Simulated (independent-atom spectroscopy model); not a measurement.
k-ratios are calculated against notional pure-element standards by Monte Carlo with 8000 tracks; absorption is included, secondary fluorescence is not, and H to Be give no line.

Problem. At 15 keV and take-off angle 40° a compound of density 6.638 g/cm³ gives the k-ratios Hf Lα 0.342, Pb Mα 0.342, S Kα 0.189. It holds only these elements. What is its simplest formula?

Solution. The composition follows by iterating the matrix correction: HfPbS₃, with mass fractions Hf 37.0 %, Pb 43.0 %, S 20.0 %. The matrix corrections, mass fraction over k-ratio, are Hf 1.08, Pb 1.26, S 1.06; the escaping fractions of the generated X-rays are Hf 0.97, Pb 0.69, S 0.68.

Run: 0.50 s of CPU time on 1 thread of Intel(R) Xeon(R) Processor @ 2.60GHz (shared host), peak memory 0.87 GiB. The time includes the standards where they had not yet been cached.
